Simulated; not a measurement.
## PaZn3 (AuCu3-type structure)

Level of theory: DFT, PBEsol, scalar-relativistic, collinear spin; plane waves to 420 eV with PAW datasets, Γ-centred 8×8×8 mesh, 0.05 eV Gaussian smearing; PAW files: the program's generated set soft_2.

Space group Pm-3m (No. 221). a = 4.217 Å, b = 4.217 Å, c = 4.217 Å, α = 90.00°, β = 90.00°, γ = 90.00°
| atom | site | symmetry | x | y | z |
| --- | --- | --- | --- | --- | --- |
| Pa | 1a | m-3m | 0.0000 | 0.0000 | 0.0000 |
| Zn | 3c | 4/mm.m | 0.0000 | 0.5000 | 0.5000 |

This is a trial structure made by placing the elements on a prototype's sites, so it needn't be the stable form.

Magnetic state: ferromagnetic, site spin moments Pa 0.38 μB.

The cell above was scaled in volume, its shape and atoms being fixed by the lattice's symmetry. Energies are counted from the cell above.

The cell is relaxed to zero pressure at this level.

```csv
V (Å³/atom),ΔE (meV/atom),P (GPa),largest moment (μB)
17.99,9.3,4.1,0.33
18.37,2.3,1.9,0.36
18.74,0.0,0.0,0.38
19.12,2.0,-1.7,0.40
19.49,7.9,-3.3,0.41
```

(1) What do the points give for the equilibrium volume, the bulk modulus and its pressure derivative (third-order Birch–Murnaghan)?

Answer:

(1) V0 = 18.75 Å³/atom, B0 = 92 GPa, B0′ = 4.5.

B0·V0 = 91.5 GPa × 18.75 Å³ = 10.71 eV/atom sets the scale: near the minimum ΔE ≈ ½ B0 V0 x², with x = V/V0 − 1, and a pressure of 0.9 GPa squeezes the volume by about 1 %. At the ends of the curve: x = −4.0 % predicts 8.6 meV/atom and the run gives 9.3; x = +4.0 % predicts 8.5 meV/atom and the run gives 7.9. The lopsidedness is anharmonic: atoms resist being pushed together more than being pulled apart.

These numbers lack spin–orbit coupling. The run wasn't fully tested for a lower electronic state. Site moments are of spin, integrated over atomic spheres. Only parallel moments were tried, so the real magnetic order may be another. The run is a metal.

Time and hardware: 5 of the runs behind this (inputs of 4 atoms) took 12 to 28 s of wall time each (median 15 s), on 4 threads (processor not recorded). The program was a development build.
